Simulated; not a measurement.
A starting guess for Y$_{3}$Ge:

```
CELL_PARAMETERS angstrom
      0.00000     4.13592     4.13592
      4.13592     0.00000     4.13592
      4.13592     4.13592     0.00000
ATOMIC_POSITIONS crystal
  Ge 0.00000 0.00000 0.00000
  Y  0.50000 0.50000 0.50000
  Y  0.25000 0.25000 0.25000
  Y  0.75000 0.75000 0.75000
```

**Question.** What pressure does DFT-PBE with PAW potentials find here?

**Answer.** -8.0 GPa.

**Question.** Cell and atoms are relaxed under the start's symmetry. What changes?

**Answer.** The volume shrinks by 26.3 % and the energy changes by -294 meV/atom; space group Fm-3m. Structure at the end of this first relaxation, on a coarse k-mesh:
```
CELL_PARAMETERS angstrom
      0.00000     3.73539     3.73539
      3.73539     0.00000     3.73539
      3.73539     3.73539     0.00000
ATOMIC_POSITIONS crystal
  Ge 0.00000 0.00000 0.00000
  Y  0.50000 0.50000 0.50000
  Y  0.25000 0.25000 0.25000
  Y  0.75000 0.75000 0.75000
```

A made-up cell: these elements were put on the sites of a structure type; neither database checked (COD, Materials Project) lists it. Its standing as an ambient phase is unchecked. The cell was relaxed with PBE under the symmetry of its start; its stability against distortions is not shown here. The run is not spin-polarised.

Potentials: the later of the program's two PAW sets.
